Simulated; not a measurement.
GeI2:
Space group P-3m1 (No. 164); a = b = 4.3025 Å, c = 7.7585 Å, α = β = 90.00°, γ = 120.00°

| atom | site | symmetry | x | y | z |
|---|---|---|---|---|---|
| Ge | 1a | -3m. | 0.0000 | 0.0000 | 0.0000 |
| I | 2d | 3m. | 0.3333 | 0.6667 | 0.2246 |

Relaxed with PBE.

Which orbitals make up the states near the band edges in PBE (plane waves, PAW)?

Top 1 eV of the valence band: I 5p 86 %, Ge 4s 12 %. Bottom 1 eV of the conduction band: Ge 4p 71 %, I 5p 21 %. Projections are on Löwdin-orthogonalised atomic valence shells; empty p or d shells of many metals are not among them.

Tabulate the density of states.

States/eV per cell of 3 atoms, in 0.25 eV bins, energy from the valence-band maximum.

```csv
E (eV),total,I 5p,Ge 4p,Ge 4s
-7.85,0.00,0.00,0.00,0.00
-7.60,0.00,0.00,0.00,0.00
-7.35,3.28,0.64,0.00,2.54
-7.10,2.07,0.39,0.00,1.53
-6.85,1.53,0.28,0.00,1.06
-6.60,1.12,0.22,0.00,0.73
-6.35,0.00,0.00,0.00,0.00
-6.10,0.00,0.00,0.00,0.00
-5.85,0.00,0.00,0.00,0.00
-5.60,0.00,0.00,0.00,0.00
-5.35,0.00,0.00,0.00,0.00
-5.10,0.00,0.00,0.00,0.00
-4.85,0.00,0.00,0.00,0.00
-4.60,0.00,0.00,0.00,0.00
-4.35,0.00,0.00,0.00,0.00
-4.10,0.00,0.00,0.00,0.00
-3.85,0.00,0.00,0.00,0.00
-3.60,1.33,0.85,0.45,0.00
-3.35,2.98,1.98,0.95,0.00
-3.10,1.79,1.22,0.53,0.00
-2.85,2.26,1.56,0.64,0.01
-2.60,2.85,2.01,0.78,0.02
-2.35,4.83,3.53,1.18,0.02
-2.10,3.09,2.31,0.72,0.02
-1.85,2.01,1.55,0.42,0.01
-1.60,2.47,2.10,0.33,0.01
-1.35,5.95,5.60,0.26,0.05
-1.10,7.08,6.85,0.15,0.03
-0.85,3.80,3.64,0.04,0.08
-0.60,1.50,1.19,0.02,0.26
-0.35,3.33,2.68,0.03,0.59
-0.10,2.72,2.20,0.02,0.48
0.15,0.00,0.00,0.00,0.00
0.40,0.00,0.00,0.00,0.00
0.65,0.00,0.00,0.00,0.00
0.90,0.00,0.00,0.00,0.00
1.15,0.00,0.00,0.00,0.00
1.40,0.00,0.00,0.00,0.00
1.65,0.00,0.00,0.00,0.00
1.90,0.00,0.00,0.00,0.00
2.15,0.11,0.01,0.08,0.00
2.40,0.54,0.08,0.41,0.00
2.65,1.57,0.31,1.15,0.00
2.90,3.42,0.78,2.39,0.00
3.15,4.27,1.10,2.84,0.00
3.40,4.94,1.41,3.18,0.00
3.65,5.22,1.62,3.09,0.00
3.90,3.16,1.05,1.82,0.00
4.15,0.77,0.27,0.44,0.00
4.40,0.00,0.00,0.00,0.00
4.65,0.00,0.00,0.00,0.00
4.90,0.00,0.00,0.00,0.00
5.15,0.01,0.00,0.00,0.00
5.40,0.96,0.01,0.01,0.00
5.65,1.37,0.02,0.01,0.00
5.90,1.88,0.02,0.01,0.00
6.15,2.15,0.01,0.01,0.00
6.40,1.24,0.01,0.01,0.00
6.65,0.86,0.00,0.01,0.00
6.90,2.79,0.01,0.04,0.00
```

The workflow started from an entry of the Crystallography Open Database (COD), which files this formula under 2 space groups. Whether it is the stable phase at ambient conditions was not checked. Symmetry was held in the PBE relaxation; whether a distortion lowers the energy is not shown. The volume moved by 24 % from the start of the relaxation. A crystal of weakly bound layers computed without a dispersion correction: the cell and the soft elastic constants depend strongly on that. Spin–orbit coupling is left out wherever it is not named.

Potentials: the later of the program's two PAW sets.
